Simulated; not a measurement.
W2C (CdI2 type, space group P-3m1)

```
W2C
1.0
    3.03475     0.00000     0.00000
   -1.51737     2.62817     0.00000
    0.00000     0.00000     4.65634
C W
1 2
Cartesian
  0.00000   0.00000   0.00000
  0.00000   1.75211   1.18815
  1.51737   0.87606   3.46819
```

Scan: atom 3 (W, nearest neighbour C at 2.117 Å; its periodic images, 3.0 Å or more away, move with it) is displaced along Cartesian z, direction (0.000, 0.000, 1.000) in Cartesian axes, by s. The other atoms stay.

All values below come from PBE-D3(BJ) (plane waves to 420 eV, PAW, scalar-relativistic). k mesh 14×14×8 (Γ-centred), Fermi-Dirac smearing 0.05 eV. The energy includes the smearing's −TS. Compression counts positive. With partly filled bands, energies and forces of such displacements shift with the k mesh and the smearing. Spin-orbit coupling is left out, though W is heavy. W2C is run without spin polarisation. W2C was placed on the CdI2 prototype; in this space group it isn't among the measured cells at hand, so whether it has been observed is unchecked. W2C was relaxed with its symmetry unable to fall. ΔE is measured from the undisplaced structure.

### Question
Give the computed ΔE (meV/cell) and P (GPa) at s (Å) = -0.168, -0.084, -0.042, 0.042, 0.210.

### Answer
```tsv
s (Å)	ΔE (meV/cell)	P (GPa)
-0.168	270	-2.2
-0.084	65	-2.2
-0.042	15	-1.3
0.042	21	1.9
0.210	496	14.4
```

(For displaced atoms, the force is minus the slope of the energy, and its curvature is a force constant, which sets phonon frequencies.)
